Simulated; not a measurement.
TiO2 (anatase)

```
TiO2
1.0
   -1.88485     1.88485     4.77607
    1.88485    -1.88485     4.77607
    1.88485     1.88485    -4.77607
Ti O
2 4
Direct
  0.75000   0.25000   0.50000
  0.00000   0.00000   0.00000
  0.95752   0.45752   0.50000
  0.79248   0.79248   0.00000
  0.54248   0.04248   0.50000
  0.20752   0.20752   0.00000
```

This relaxed cell (volume V₀) is scaled evenly in all directions, its shape held. The atoms relax within the cell's symmetry.

Method: PBEsol (plane waves to 420 eV, PAW, scalar-relativistic). k mesh 12×12×12 (Γ-centred), Fermi-Dirac smearing 0.05 eV. The energy includes the smearing's −TS. The relaxation of TiO2 began in C2/c and ended in this group. TiO2 is run without spin polarisation. TiO2 was relaxed with its symmetry unable to fall. The zero of ΔE is the relaxed starting cell.

Question: What ΔE (kJ/mol of atoms) does the calculation give at V/V₀ = 0.940, 0.970, 0.985, 1.015, 1.030, 1.045?

Answer: 
```tsv
V/V₀	ΔE (kJ/mol of atoms)
0.940	2.77
0.970	0.65
0.985	0.16
1.015	0.15
1.030	0.58
1.045	1.28
```

(Under strain, the slope of the energy per volume gives the stress and its curvature an elastic modulus.)
